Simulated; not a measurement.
TiO2(B), the bronze-type polymorph of TiO2 (space group C2/m, No. 12; Pearson symbol mS24), at seven volumes, plane-wave PAW r²SCAN, shape and atoms relaxed at each. One row is withheld.

```
V (Å³/atom)  P (GPa)  gap on the k-mesh (eV)
-----------  -------  ----------------------
10.823         21.42                    3.56
11.180         13.76                    3.43
11.537          6.45                    3.32
11.894          0.00                    3.22
12.251         -5.53                    3.13
12.607             ?                       ?
12.964        -13.87                    2.96
```

### Question
Fit the shown pressures and predict the withheld one.

### Answer
P = (3/2)B₀(x^(7/2) − x^(5/2))[1 + (3/4)(B′ − 4)(x − 1)] with x = (V₀/V)^(2/3). Least squares on the six rows gives V₀ = 11.902 Å³/atom, B₀ = 192 GPa, B′ = 3.62. At V = 12.607, x = 0.9624 and P = -9.95 GPa. The run itself gave -10.18 GPa.

### Question
Do the same for the gap.

### Answer
A parabola in y = ln(V/V₀) gives E_g = 3.22 + (-3.3)y + (3)y² eV; at y = 0.0575 that is 3.04 eV. The run gave 3.04 eV.

The first step of the workflow began from a Materials Project structure. TiO2(B) is a known, metastable phase, not the phase usual at ambient conditions (space group No. 61, 136, 141). Symmetry was held in the r²SCAN relaxation; its stability against distortions is not shown here. The run is not spin-polarised.

Potentials: the later of the program's two PAW sets.
